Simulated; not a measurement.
A plane-wave DFT run (scalar-relativistic PAW potentials unless the input names others): input and command.

```yaml
crystal:
  lattice:
    - [-2.1916883483, 2.1916883483, 4.7043909621]
    - [2.1916883483, -2.1916883483, 4.7043909621]
    - [2.1916883483, 2.1916883483, -4.7043909621]
  atoms:
    - { symbol: Zr, position: [0.5, 0.5, 0.0] }
    - { symbol: Zr, position: [0.25, 0.75, 0.5] }
    - { symbol: Zr, position: [0.75, 0.25, 0.5] }
    - { symbol: In, position: [0.0, 0.0, 0.0] }
basis:
  ecutwfc: 420
kpoints:
  mp_grid: { grid: [16, 16, 16] }
hamiltonian:
  xc: pbe
scf:
  occupations: { method: gaussian, width: 0.1 }
  max_iter: 100
output:
  forces: true
  eigenvalues: true
  stress: true
accuracy: 2.5
```

```bash
dft run input.yaml --threads 1 --pin off --max-ram 2560MiB --backend cpu --events-out ev --progress --plain --runs-dir out
```

Task: Will this input run?

Result: The program refuses it, because of a value of the wrong type (accuracy: not typed → 2.5). Without that key it is accepted.

Abridged log:
```
Error: YAML parse error: error: line 24 column 1: unknown variant `2.5`, expected one of low, medium, high
  --> <input>:24:1
   |
22 |   eigenvalues: true
23 |   stress: true
24 | accuracy: 2.5
   | ^ unknown variant `2.5`, expected one of low, medium, high
```